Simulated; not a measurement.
## ThTe: reading a single point

```
Te Th
1.0
     4.88487    0.00000    0.00000
     2.44243   -6.05859    0.00000
     0.00000    0.00000   -4.43722
Te Th
2 2
Cartesian
  2.4424 -5.1559 -3.3279
  4.8849 -0.9027 -1.1093
  2.4424 -1.7085 -3.3279
  4.8849 -4.3501 -1.1093
```

Level: PBE, no spin polarisation; 420 eV; 8×8×8 Γ-centred mesh; gaussian occupations (width 0.2294 eV); the program, fixed geometry.

Stress: The pressure is -2.6 GPa (compression positive), so with the atoms held at these fractions the cell would first shrink; the forces are large, so a full relaxation may end otherwise. The principal stresses -12.0, 0.1, 4.1 GPa differ, so its shape would change too.
Forces: The largest is on Te1 (and as large on other atoms): 3.64 eV/Å, components (0.00, 3.64, 0.00). It makes 129° with the line to a nearest neighbour, Te2 at 2.86 Å.
Charges: Bader charges in e: Th +1.14, Te -1.14. In the mean Th gives up most and Te takes most.
Electronic structure: It is a metal, with about 4.3 states/eV a cell as the mean within 0.25 eV of the Fermi level, mostly Th d (52 %) and Th f (27 %).
Formation energy: -0.34 eV an atom against the elements' usual phases (free molecules for gases, crystals otherwise, with no correction for O₂ or N₂), so it is bound against them; other compounds may still compete. Relaxing would lower it.

Origin: a known structure type with other elements, at an estimated volume, so it need not be a known compound. Caveats: atoms or cell far from equilibrium; wide smearing.

Time and hardware: the run behind this (4 atoms in its input) needed 59 s on one thread (processor not recorded). The program was a development build.
